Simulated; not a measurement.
Input:

Input:
```yaml
crystal:
  lattice:
    - [0.0, 2.8329974715, 2.8329974715]
    - [2.8329974715, 0.0, 2.8329974715]
    - [2.8329974715, 2.8329974715, 0.0]
  atoms:
    - { symbol: Zn, position: [0.0, 0.0, 0.0] }
    - { symbol: Se, position: [0.25, 0.25, 0.25] }
kpoints:
  mp_grid: { grid: [9, 9, 9] }
  band_path:
    path:
      - [[0.0, 0.0, 0.0], [0.5, 0.0, 0.5], [0.625, 0.25, 0.625]]  # Γ-X-U
      - [[0.375, 0.375, 0.75], [0.0, 0.0, 0.0], [0.5, 0.5, 0.5], [0.5, 0.25, 0.75], [0.5, 0.0, 0.5]]  # K-Γ-L-W-X
      - [VBM, CBM]
    npoints: 18
hamiltonian:
  xc: r2scan
  pseudopotentials: { paw: { folder: ./paw }, kind: paw }
scf:
  n_extra_bands: 8
  convergence: { dr2_threshold: 0.0000000001 }
  occupations: { method: fixed }
checkpoint: { write: static.run }
output:
  forces: true
  stress: true
  eigenvalues: true
  cutoff_correction: 700 eV
  dos:
    e_range: [-15.0, 12.0]
    de: 0.05
    nscf_kmesh: { grid: [13, 13, 13] }
    projected: { site_lists: { cell: [Se, Zn] } }
```

Output (shortened):

```
Pseudopotential: Zn, paw, valence charge 12
Pseudopotential: Se, paw, valence charge 16
Functional definition: r2SCAN
Crystal: 2 atoms, lattice volume = 45.475 Å³
Basis set: ecut = 500 eV, 1139 PW (Γ), exchange–correlation on 120×120×120 points (64 copies of the dense FFT grid, shifted against one another)
Bands: 22, of which v1, the nominal top of the filled ones, is band 14 counted from 1 (13 counted from 0)
Symmetry: 24 space group operations
Space group: F-43m (ITA 216), of the structure as read, at distance tolerance 3.6e-5 Å
k-points: 35 of 729 (time reversal used)
SCF iter   1: F=—  HF=-8805.841095 eV  |F-HF|=—  |Δ(HF+E_count)|=         —  Δρ=7.22e-2  dr2=1.31e0  dr2_τ=5.78e-3  ethr=3.10e-3  ⟨swp⟩=4.4  Hψ=3445  notcnv=0  defer=197
preconditioner: auto → none
SCF iter   2: F=—  HF=-8805.593485 eV  |F-HF|=—  |Δ(HF+E_count)|=   2.48e-1  Δρ=2.33e-2  dr2=1.70e-1  dr2_τ=2.81e-3  ethr=3.10e-3  ⟨swp⟩=2.9  Hψ=1546  notcnv=0  defer=180
SCF iter   3: F=—  HF=-8805.519284 eV  |F-HF|=—  |Δ(HF+E_count)|=   7.42e-2  Δρ=1.40e-2  dr2=4.42e-2  dr2_τ=3.54e-4  ethr=6.05e-4  ⟨swp⟩=2.0  Hψ=1360  notcnv=0  defer=202
SCF iter   4: F=—  HF=-8805.515068 eV  |F-HF|=—  |Δ(HF+E_count)|=   4.22e-3  Δρ=2.52e-3  dr2=1.72e-3  dr2_τ=3.70e-5  ethr=1.58e-4  ⟨swp⟩=2.9  Hψ=1388  notcnv=0  defer=199
SCF iter   5: F=—  HF=-8805.515681 eV  |F-HF|=—  |Δ(HF+E_count)|=   6.13e-4  Δρ=6.85e-4  dr2=1.77e-4  dr2_τ=4.30e-6  ethr=6.13e-6  ⟨swp⟩=2.1  Hψ=1049  notcnv=0  defer=206
SCF iter   6: F=—  HF=-8805.515736 eV  |F-HF|=—  |Δ(HF+E_count)|=   5.46e-5  Δρ=1.07e-4  dr2=3.51e-6  dr2_τ=1.52e-7  ethr=6.33e-7  ⟨swp⟩=2.0  Hψ=1220  notcnv=0  defer=205
SCF iter   7: F=—  HF=-8805.515735 eV  |F-HF|=—  |Δ(HF+E_count)|=   1.19e-6  Δρ=3.35e-5  dr2=3.72e-7  dr2_τ=1.57e-9  ethr=1.25e-8  ⟨swp⟩=2.0  Hψ=1146  notcnv=0  defer=116
SCF iter   8: F=—  HF=-8805.515735 eV  |F-HF|=—  |Δ(HF+E_count)|=   2.45e-7  Δρ=1.00e-5  dr2=2.21e-8  dr2_τ=7.68e-11  ethr=1.33e-9  ⟨swp⟩=2.0  Hψ=1146  notcnv=0  defer=114
SCF iter  10: F=-8805.515735 eV  HF=-8805.515735 eV  |F-HF|=0.00e0  |Δ(HF+E_count)|=  1.82e-11  Δρ=6.52e-8  dr2=9.02e-13  dr2_τ=1.69e-14  ethr=1.00e-12  ⟨swp⟩=10.6  Hψ=3959  notcnv=0
SCF 1 converged in 10 iterations: F = -8805.515735 eV  dr2 = 9.02e-13
NSCF: frozen V_eff on 16 k-points
NSCF: frozen V_eff on 16 k-points
NSCF: frozen V_eff on 12 k-points
NSCF: frozen V_eff on 2 k-points
NSCF: frozen V_eff on 2 k-points
NSCF: frozen V_eff on 2 k-points
NSCF: frozen V_eff on 2 k-points
NSCF: frozen V_eff on 2 k-points
NSCF: frozen V_eff on 2 k-points
NSCF: frozen V_eff on 129 k-points
NSCF: frozen V_eff on 84 k-points
SCF converged after 10 iterations
Free energy (F): -8805.515735 eV
Harris-Foulkes:  -8805.515735 eV  (|F-HF|=0.00e0)
Internal energy: -8805.515735 eV  (E = F + TS)
E sigma→0 (E₀):  -8805.515735 eV
Estimated correction to a cutoff of 700 eV: -0.001624 eV
Fermi energy:    6.237219 eV
--- Per-component energies (eV) ---
  E_band       = -406.515432
  E_kinetic    = 257.094227
  E_local      = -4846.808659  (includes V_loc(G=0)·N_el)
  E_nonlocal   = 472.584582
  E_hartree    = 2244.117704
  E_xc         = -150.578881
  E_vxc        = -148.264244  (∫ρ·V_xc dr)
  E_paw        = -4058.263772  (= ΣΔE_a)
  E_vpaw       = -636.752399  (= ΣTr[D̂ρ^β])
  E_aug_tail   = 0.000073  (compensation charges beyond the density's cutoff)
  E_vtau       = 7.395534  (kinetic-family band-sum trace: ∫τ·v_τ [+ j·A + Jᵃ·Aᵃ] dr)
  E_ewald      = -2721.713631
  E_core_change = -1.947377  (= ΣΔE_core)
  E_smearing   =  0.000000  (= −TS)
  E_closure    = 0.000000  (closes the sum)
  Σ components = -8805.515735   (vs F -8805.515735, Δ=0.00e0)
  [band-id]    e_kinetic+e_local+e_nonlocal+2·e_hartree+e_vxc+e_vpaw+e_augmentation_tail+e_vtau = -406.515479   (vs E_band -406.515432, Δ=-4.70e-5)
--- Forces (eV/Å), atoms counted from 1 ---
  atom   1  Zn     0.00000000     0.00000000     0.00000000
  atom   2  Se     0.00000000     0.00000000     0.00000000
  max |Σ_I F_I| component: 1.92e-16 eV/Å
--- Stress (GPa, compression-positive) ---
        0.000097       0.000000       0.000000
        0.000000       0.000097       0.000000
        0.000000       0.000000       0.000097
  P = ⅓ Tr σ = 0.0001 GPa (0.001 kbar)
--- Band table (eV; the first three rows and the last of 35) ---
  k-point 0: bands = ["-41.3651", "-41.3651", "-41.3651", "-41.3593", "-41.3593", "-7.4861", "-0.4599", "-0.4599", "-0.4599", "-0.0595", "-0.0595", "6.2372", "6.2372", "6.2372", "8.0998", "12.5579", "12.5579", "12.5579", "16.8161", "18.3024", "18.3024", "20.0145"]
  k-point 1: bands = ["-41.3651", "-41.3651", "-41.3651", "-41.3593", "-41.3593", "-7.4025", "-0.4532", "-0.4466", "-0.4466", "-0.0606", "-0.0606", "5.1811", "6.1137", "6.1137", "8.9021", "12.4748", "12.7704", "12.7704", "17.5741", "17.5915", "17.5915", "19.3761"]
  k-point 2: bands = ["-41.3651", "-41.3650", "-41.3650", "-41.3593", "-41.3593", "-7.1778", "-0.4149", "-0.4149", "-0.4112", "-0.0603", "-0.0603", "3.5861", "5.8301", "5.8301", "9.4868", "13.0256", "13.1428", "13.1428", "17.1888", "17.1888", "17.7006", "20.3859"]
  k-point 34: bands = ["-41.3652", "-41.3650", "-41.3647", "-41.3593", "-41.3592", "-6.3985", "-0.3327", "-0.2504", "-0.1134", "-0.0693", "0.2145", "1.5437", "3.2986", "3.8352", "11.8823", "12.1754", "13.5976", "15.2370", "18.1725", "20.1239", "21.6058", "22.3557"]
```

Cost: around 50 core-seconds (rough) on shared cores.

The cell was relaxed with r²SCAN under the symmetry of its start. Spin–orbit coupling is left out wherever it is not named.

Potentials: the earlier of the program's two PAW sets. The files were generated under PBE; for other functionals the program regenerates the frozen cores, and for LDA and PBEsol the local potential too.

The program is a plane-wave DFT code.
